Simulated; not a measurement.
NaF (rock salt)

```
CELL_PARAMETERS angstrom
      0.00000     2.35058     2.35058
      2.35058     0.00000     2.35058
      2.35058     2.35058     0.00000
ATOMIC_POSITIONS crystal
  Na 0.00000 0.00000 0.00000
  F  0.50000 0.50000 0.50000
```

The cubic crystal is stretched along [111] and shrunk across it; the ratio is the stretch along the axis over the stretch across it, 1 for the crystal above. The volume and, as far as symmetry lets them, the atoms relax at each ratio.

These are PBE (plane waves to 420 eV, PAW, scalar-relativistic) values and carry that method's errors. E is the zero-smearing estimate. Meshes differ from point to point; differences under 1 meV/atom mean nothing. k meshes: 11×11×11, 12×12×12, 13×13×13. NaF was relaxed with its symmetry unable to fall. The relaxed volume of NaF is well above the measured one; the method has no dispersion term.

Problem. Write the structure that the purely geometric deformation gives at the ratio 1/2, at the volume of the starting cell, in its own conventional setting.

Solution. 
```cif
data_FNa
_chemical_formula_sum 'Na1 F1'
_space_group_name_H-M_alt 'Pm-3m'
_space_group_IT_number 221
_space_group_name_Hall '-P 4 2 3'
_cell_length_a 2.96154
_cell_length_b 2.96154
_cell_length_c 2.96154
_cell_angle_alpha 90.000
_cell_angle_beta 90.000
_cell_angle_gamma 90.000
loop_
_atom_site_label
_atom_site_type_symbol
_atom_site_symmetry_multiplicity
_atom_site_Wyckoff_symbol
_atom_site_fract_x
_atom_site_fract_y
_atom_site_fract_z
_atom_site_occupancy
Na1 Na 1 a 0.00000 0.00000 0.00000 1
F1 F 1 b 0.50000 0.50000 0.50000 1
```

Problem. How far does the structure at ratio 1/2 lie above (+) or below (−) the one at ratio 1?

Solution. 159 meV/atom.

(Under strain, the slope of the energy per volume gives the stress and its curvature an elastic modulus.)
